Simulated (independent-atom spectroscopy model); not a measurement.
# Electron backscattering and penetration of FeCO₃

Material: FeCO₃, density 4.031 g/cm³ (from a DFT-relaxed cell). Monte Carlo simulation with 6000 electron tracks, free-atom Dirac elastic cross sections and the Joy-Luo stopping power; no straggling, secondaries or channelling.

Beam tilt 60° from the normal.

```
beam (keV)  backscatter coefficient  mean exit energy / beam energy  depth holding 99 % of tracks (nm)  median deposition depth (nm)  radius holding 90 % of exits (nm)
         3                     0.37                            0.69                                 80                            21                                 57
        25                     0.39                            0.72                               2900                           780                               2000
        50                     0.40                            0.72                               9300                          2500                               6700
```

Run: 1.5 s of CPU time on 1 thread of Intel(R) Xeon(R) Processor @ 2.60GHz (shared host), peak memory 0.87 GiB.
